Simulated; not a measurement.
# Ra₂PCl (space group R-3m, from a cell of Ba2PCl)

Computed with an electronic-structure code (plane waves, PAW, 600 eV cutoff): PBEsol, scalar-relativistic, no spin polarisation, 6×6×6 k-mesh, Gaussian smearing of 0.05 eV; PAW files: the program's generated set soft_2.

```
Ra P Cl
1.0
     2.36476    1.36529    7.69221
    -2.36476    1.36529    7.69221
     0.00000   -2.73059    7.69221
Ra P Cl
2 1 1
Direct
  0.24179 0.24179 0.24179
  0.75821 0.75821 0.75821
  0.50000 0.50000 0.50000
  0.00000 0.00000 0.00000
```

The start was a prototype's sites filled with these elements, not a measured cell.

The run above is the reference. The same cell was run again with other input settings; several of them aren't fit for production, so the rows show the settings' effect and aren't properties of the material.

```tsv
keys changed	outcome	ΔE (meV/atom)	P (GPa)	gap on the mesh (eV)	cell moment (μB)	largest force component (eV/Å)	SCF iterations	rough core-seconds	new warnings
none (reference)	converged	0.0	0.0	1.11	–	0.002	–	–	–
scf.n_extra_bands: 4; scf.occupations.method: "gaussian" → "cold"; scf.occupations.width: 0.05 → 0.3	converged	0.0	0.0	1.11	–	0.002	16	30	–
```

ΔE is the energy with the smearing extrapolated to zero. It is left out where the change alters the Hamiltonian or the spin treatment. The varied runs start from atomic densities (corrected by the program's trained start where that serves), with the default search for lower states unless a row changes it.

(1) What happens with these changes: scf.initial_density.chi_scale: 0.0; scf.algorithm: "direct_min"; hamiltonian.dispersion: "d3bj"?

Answer:

(1) outcome converged, P (GPa) -1.3, gap on the mesh (eV) 1.11, largest force component (eV/Å) 0.001, SCF iterations 8, rough core-seconds 80.

The pair part of a dispersion correction pulls inward (a three-body part mostly pushes out), and in metals and ionic crystals with large ions it often overbinds.

Of the reference: Semilocal functionals underestimate band gaps, commonly by a third or more. Spin–orbit coupling, which matters for such heavy elements, is left out.

Hardware for the timed run behind this: 4 threads of Arm Neoverse V2. The host was shared, and the program was a development build.
